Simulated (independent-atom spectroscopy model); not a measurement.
ThRu₂: X-ray optical constants

Material: ThRu₂, density 12.872 g/cm³ (from a cell in the Crystallography Open Database). With n = 1 − δ + iβ, δ and β are computed by summing Henke factors over the formula unit; they are rough near edges. The attenuation length counts photoabsorption alone, and no critical angle is given where β exceeds 0.3 δ.

Input settings:

```yaml
task: "optics"
elements: ["Th", "Ru"]
counts: [1, 2]
density: 12.872   # g/cm^3
photon_energy: [392.4, 2293.2, 2770.0, 3400.0, 3760.0, 5414.7, 12398.4, 21600.0]   # eV
```

| hν (eV) | δ | β | attenuation length (μm) | critical angle (°) |
| --- | --- | --- | --- | --- |
| 392.4 | 3.520e-03 | 4.304e-03 | 0.0584 | – |
| 2293.2 | 3.276e-04 | 6.171e-05 | 0.697 | 1.47 |
| 2770 | 2.029e-04 | 3.285e-05 | 1.08 | 1.15 |
| 3400 | 1.364e-04 | 5.562e-05 | 0.522 | – |
| 3760 | 1.289e-04 | 4.749e-05 | 0.553 | – |
| 5414.7 | 7.139e-05 | 1.541e-05 | 1.18 | 0.685 |
| 12398.4 | 1.382e-05 | 7.723e-07 | 10.3 | 0.301 |
| 21600 | 4.427e-06 | 2.975e-07 | 15.4 | 0.170 |

The total electron density is 3.18 per Å³.
